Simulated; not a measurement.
Li:
```
CELL_PARAMETERS angstrom
      7.68399    -2.88035     0.00000
      7.68399     2.88035     0.00000
      0.00000     0.00000     5.51562
ATOMIC_POSITIONS crystal
  Li 0.24996 0.75004 0.50011
  Li 0.75004 0.24996 0.49989
  Li 0.25004 0.74996 0.00011
  Li 0.74996 0.25004 0.99989
  Li 0.57149 0.74964 0.74999
  Li 0.42851 0.25036 0.25001
  Li 0.92851 0.75036 0.24999
  Li 0.07149 0.24964 0.75001
  Li 0.74964 0.57149 0.25001
  Li 0.25036 0.42851 0.74999
  Li 0.75036 0.92851 0.75001
  Li 0.24964 0.07149 0.24999
```

Relaxed with PBEsol. Special points in fractions of this cell's reciprocal vectors: Γ (0.000, 0.000, 0.000); Y (0.500, 0.500, 0.000); F0 (0.285, 0.715, 0.000); Δ0 (-0.285, 0.285, 0.000); Z (0.000, 0.000, 0.500); B0 (-0.285, 0.285, 0.500); G0 (0.285, 0.715, 0.500); T (0.500, 0.500, 0.500); S (0.000, 0.500, 0.000); R (0.000, 0.500, 0.500).

List the band energies nearest the Fermi level at these points for plane-wave PAW PBEsol.

In eV from the Fermi level; about four levels below and three above (degenerate sets whole), none deeper than 8.9 eV; points with the same levels are listed once.

```json
[
 {"k": "Γ", "below": "-1.65 -0.24 -0.23 -0.09", "above": "0.05 0.83 0.88"},
 {"k": "Y", "below": "-0.40 -0.21 -0.19 -0.14", "above": "0.07 0.93 1.19"},
 {"k": "F0", "below": "-2.43 -2.36 -0.53 -0.49", "above": "0.62 0.68 0.81"},
 {"k": "Z", "below": "-0.72 -0.72 -0.68 -0.68", "above": "0.52 0.52 0.77 0.77"},
 {"k": "B0", "below": "-1.50 -1.50 -1.42 -1.42", "above": "0.43 0.43 0.52 0.52"},
 {"k": "T", "below": "-2.19 -2.19 -2.07 -2.07", "above": "0.16 0.16 1.01 1.01"},
 {"k": "S", "below": "-2.57 -2.57 -1.59 -1.59", "above": "0.22 0.22 0.88 0.88"},
 {"k": "R", "below": "-0.64 -0.64 -0.64 -0.64", "above": "1.26 1.26 1.26 1.26"}
]
```

Space group Pmma. The workflow started from a Materials Project entry (that database holds measured and hypothetical structures alike); the Crystallography Open Database copy checked does not list it. It is not the phase usual at ambient conditions (space group No. 229). The PBEsol relaxation kept the symmetry of its start; its stability against distortions is not shown here. Point labels and valley counts follow the cell and symmetry of the run, lower than the named group.

Potentials: the earlier of the program's two PAW sets. The files were generated under PBE; for other functionals the program regenerates the frozen cores, and for LDA and PBEsol the local potential too.
